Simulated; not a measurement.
Pd:
```
Pd
1.0
    2.62683     0.00000     0.00000
   -1.31342     2.27490     0.00000
    0.00000     0.00000    26.00000
Pd
1
Direct
  0.00000   0.00000   0.50000
```
Free-standing layer in the xy plane with vacuum along z and no interaction between images.

Relaxed with PBE.

Problem. Tabulate the total density of states from PBE (plane waves, PAW).

Solution. States/eV per cell of 1 atom, means over 0.25 eV bins, energy of the bin centre from the Fermi level.

```tsv
E (eV)	total
-5.20	0.00
-4.95	0.13
-4.70	0.46
-4.45	1.15
-4.20	1.27
-3.95	1.64
-3.70	1.18
-3.45	1.03
-3.20	0.77
-2.95	0.79
-2.70	2.54
-2.45	3.58
-2.20	1.91
-1.95	1.77
-1.70	1.76
-1.45	1.92
-1.20	2.32
-0.95	2.49
-0.70	3.10
-0.45	5.65
-0.20	3.92
0.05	1.94
0.30	0.62
0.55	0.56
0.80	0.50
1.05	0.21
1.30	0.21
1.55	0.21
1.80	0.21
2.05	0.22
2.30	0.30
2.55	0.33
2.80	0.34
3.05	0.37
3.30	0.39
3.55	0.42
3.80	0.49
4.05	0.44
4.30	0.42
4.55	0.40
4.80	0.39
```

Space group P6/mmm (flat triangular-type). The layer was typed in or built on a layer type; whether it exists free-standing was not checked. It is flat by the symmetry kept. Symmetry was held in the PBE relaxation; whether a distortion lowers the energy is not shown. The workflow began spin-polarised and lost its moments. The cell computed holds one magnetic atom, so no antiferromagnetic order was within reach. Scalar-relativistic: spin–orbit coupling is off unless named, which matters more the heavier the elements.

Potentials: the later of the program's two PAW sets.
